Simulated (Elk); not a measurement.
**FeI2: levels along high-symmetry lines**

```
CELL_PARAMETERS angstrom
4.04000 0.00000 0.00000
-2.02000 3.49874 0.00000
0.00000 0.00000 6.75000
ATOMIC_POSITIONS crystal
Fe 0.00000 0.00000 0.00000
I 0.33333 0.66667 0.25000
I 0.66667 0.33333 0.75000
```

Atoms are numbered in the order listed.

The geometry is COD entry 9009103, unchecked; take it as a test cell. Its inner coordinates are ideal values, not refined ones.

Runs of this kind can end on a higher state of the open shell or of the magnetic order, so this needn't be the ground state of the method.

No spin–orbit coupling, which matters for the heavy atoms here.

Method: Elk 11.2.3 with local patches, DFT, PBE, all-electron APW+lo, Dirac cores, scalar-relativistic bands.

Numerical set-up: a Γ-centred 8×8×5 k mesh, Fermi–Dirac smearing of 0.0272 eV, R·Kmax = 8 on the mean sphere radius, lmax = 10, spin-polarised from start moments Fe1 up, ending with a cell moment of 4.00 μB; no run of a second program bears this one out, and levels, gaps and moments can depend on Elk's basis and start.

Points in fractions of the reciprocal vectors of this cell: Γ (0, 0, 0), M (0.5, 0, 0), K (0.333, 0.333, 0), A (0, 0, 0.5), L (0.5, 0, 0.5), H (0.333, 0.333, 0.5). The path joins them by straight lines in the order Γ–M–K–Γ–A–L–H–A–L; legs that retrace an earlier one aren't tabulated. Energies are in eV from the Fermi level.

Q: Metal or insulator at this level of theory?

A: No gap opens: metallic or semimetallic.

Q: Tabulate bands 20 to 26 of the spin-down channel, counted from the lowest band of the run, along the path.

A: 
```
k (1/Å)  point  band 20  band 21  band 22  band 23  band 24  band 25  band 26
   0.00      Γ    -1.01    -0.91    -0.91    -0.27    -0.27     0.21     1.29
   0.18           -1.53    -1.13    -1.08    -0.22    -0.13     0.28     1.20
   0.36           -2.20    -1.49    -1.36    -0.23     0.03     0.37     1.15
   0.54           -2.27    -1.84    -1.77    -0.28     0.12     0.44     1.20
   0.72           -2.31    -2.22    -2.08    -0.32     0.16     0.46     1.18
   0.90      M    -2.54    -2.30    -2.19    -0.34     0.17     0.44     1.15
   1.03           -2.55    -2.52    -2.28    -0.22     0.17     0.43     1.14
   1.16           -2.99    -2.54    -2.53    -0.03     0.17     0.40     0.94
   1.29           -2.88    -2.82    -2.59     0.11     0.17     0.36     0.85
   1.42      K    -2.97    -2.72    -2.72     0.16     0.16     0.34     0.89
   1.59           -3.03    -2.77    -2.43     0.11     0.15     0.37     0.79
   1.76           -2.85    -2.41    -2.06     0.01     0.13     0.43     0.79
   1.93           -2.46    -2.01    -1.65    -0.08     0.08     0.42     0.92
   2.11           -2.22    -1.57    -1.29    -0.14    -0.01     0.37     1.11
   2.28           -1.48    -1.14    -1.06    -0.19    -0.16     0.28     1.21
   2.45      Γ    -1.01    -0.91    -0.91    -0.27    -0.27     0.21     1.29
   2.61           -1.42    -0.95    -0.95    -0.27    -0.27     0.24     1.33
   2.76           -2.07    -1.02    -1.02    -0.27    -0.27     0.27     1.39
   2.92      A    -2.05    -1.06    -1.06    -0.27    -0.27     0.28     1.42
   3.07           -2.05    -1.42    -1.19    -0.23    -0.18     0.38     1.23
   3.22           -2.07    -2.05    -1.46    -0.22    -0.02     0.51     0.95
   3.37           -2.18    -2.13    -1.71    -0.26     0.09     0.54     0.91
   3.52           -2.28    -2.18    -1.91    -0.31     0.14     0.51     1.07
   3.67           -2.36    -2.17    -2.02    -0.34     0.16     0.47     1.07
   3.82      L    -2.39    -2.15    -2.06    -0.36     0.16     0.45     1.06
   3.95           -2.54    -2.18    -2.13    -0.26     0.16     0.44     1.04
   4.08           -2.86    -2.23    -2.13    -0.10     0.14     0.41     1.04
   4.21           -3.22    -2.20    -2.15     0.03     0.12     0.37     1.12
   4.33      H    -3.40    -2.17    -2.17     0.09     0.09     0.35     1.23
   4.51           -3.14    -2.20    -2.17     0.07     0.07     0.38     1.09
   4.68           -2.67    -2.31    -2.14    -0.01     0.06     0.45     1.00
   4.85           -2.34    -2.20    -2.04    -0.08     0.03     0.54     0.96
   5.03           -2.15    -2.07    -1.64    -0.14    -0.03     0.54     0.92
   5.20           -2.05    -1.50    -1.24    -0.20    -0.18     0.40     1.18
   5.37      A    -2.05    -1.06    -1.06    -0.27    -0.27     0.28     1.42
```

Timing: the Elk run behind this (3 atoms in its input) needed 6 min on one thread (processor not recorded).
